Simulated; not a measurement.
# Is this ZrNbB₄ structure stable?

It was relaxed at this level from a Materials Project cell.

These are results of DFT PBE, scalar-relativistic, plane waves, PAW, not measurements. Cutoff 420 eV, Γ-centred 12×12×6 mesh (6-atom cell), Gaussian smearing of 0.10 eV, no spin polarisation.

```cif
data_structure
_symmetry_space_group_name_H-M 'P6/mmm'
_symmetry_Int_Tables_number 191
_cell_length_a 3.1394
_cell_length_b 3.1394
_cell_length_c 6.8543
_cell_angle_alpha 90.000
_cell_angle_beta 90.000
_cell_angle_gamma 120.000
_cell_volume 58.50
loop_
_atom_site_label
_atom_site_type_symbol
_atom_site_symmetry_multiplicity
_atom_site_Wyckoff_symbol
_atom_site_fract_x
_atom_site_fract_y
_atom_site_fract_z
_atom_site_occupancy
Zr1 Zr 1 b 0.00000 0.00000 0.50000 1
Nb1 Nb 1 a 0.00000 0.00000 0.00000 1
B1 B 4 h 0.33333 0.66667 0.75808 1
```

Energies over the elements count from the elements' standard structures at the same level, with no fitted energy shifts.

Question: These tests were run: energy against the elements; random kick, then relaxation without symmetry; phonons on a 3×3×1 q mesh. What do they show?

Answer:

```json
{"test": "energy against the elements", "result": "−0.88 eV/atom"}
{"test": "random kick, then relaxation without symmetry", "result": "returns"}
{"test": "phonons on a 3×3×1 q mesh", "result": "no imaginary mode on the mesh"}
```

It fails none of these tests. Competing phases weren't compared here.

The kick test ran on a coarse mesh. The run for the phonons used a 12×12×6 k mesh and Fermi–Dirac smearing of 0.15 eV.

Wall-clock times, where recorded: PBE single point (2 runs, 6 atoms), 1.6 to 6 s each; PBE cell relaxation (6 atoms), 20 s; PBE phonon run, 13 min. They ran on one thread of Arm Neoverse V2. Launch command: `dft run input.yaml --threads 1 --pin off --max-ram 2560MiB --backend cpu --events-out ev --progress --plain --runs-dir out`. Each time covers all that its run computed. The hosts were shared, so the times are rough. The program was a development build.
